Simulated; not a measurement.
Interlayer sliding in a free bilayer taken from bulk TiS2 (CdI2 type): the upper half of the atoms below is shifted in the plane.

```xyz
6
Lattice="3.3606 0.0000 0.0000 1.6803 2.9104 0.0000 0.0000 0.0000 23.3783" Properties=species:S:1:pos:R:3 pbc="T T T"
S      3.3606     1.9402     7.4668
Ti     0.0000     0.0000     8.9039
S      1.6803     0.9701    10.3313
S      3.3606     1.9402    13.0470
Ti     0.0000     0.0000    14.4744
S      1.6803     0.9701    15.9115
```

In-plane vectors a = (3.361, 0.000) Å, b = (1.680, 2.910) Å, area 9.78 Å². The shift is x·a + y·b, and the map repeats with period 1 in x and y. Atoms relax along the normal only. γ = [E(shift) − E(0)] / area.

Method: PBE-D3(BJ) (plane waves to 420 eV, PAW, scalar-relativistic). k mesh 16×16×1 (Γ-centred), Fermi-Dirac smearing 0.05 eV. E is the zero-smearing estimate. At this level the bands of TiS2 touch or barely overlap. TiS2 is run without spin polarisation. TiS2 was relaxed with its symmetry unable to fall. The last digit holds for this mesh only.

Changes of γ (mJ/m²) from the point x = 0.000, y = 0.000 when one coordinate moves alone (two changes are said to add if the coupling is within 5 % of the smaller one, nearly so within 20 %):

| point | change |
|---|---|
| x = 0.167, y = 0.000 | 44.4 |
| x = 0.333, y = 0.000 | 104.5 |
| x = 0.500, y = 0.000 | 125.6 |
| x = 0.667, y = 0.000 | 104.5 |
| x = 0.833, y = 0.000 | 44.4 |
| x = 0.000, y = 0.167 | 44.4 |
| x = 0.000, y = 0.333 | 104.5 |
| x = 0.000, y = 0.500 | 125.6 |
| x = 0.000, y = 0.667 | 104.5 |
| x = 0.000, y = 0.833 | 44.4 |

Task: Do the two effects add at x = 0.833, y = 0.833? Give the computed change.

Result: The sum of the single changes is 44.4 + (44.4) = 88.8; the calculation gives 110.3, so the coupling contributes 21.5 (over 20 % of the smaller single change, not additive).

Task: What is the change at x = 0.833, y = 0.500, where both move, and how far is it from the sum?

Result: The sum of the single changes is 44.4 + (125.6) = 170.0; the calculation gives 149.8, so the coupling contributes -20.2 (over 20 % of the smaller single change, not additive).

(The slope of γ gives the shear force per area between the displaced halves; near zero shift its curvature is an elastic stiffness.)
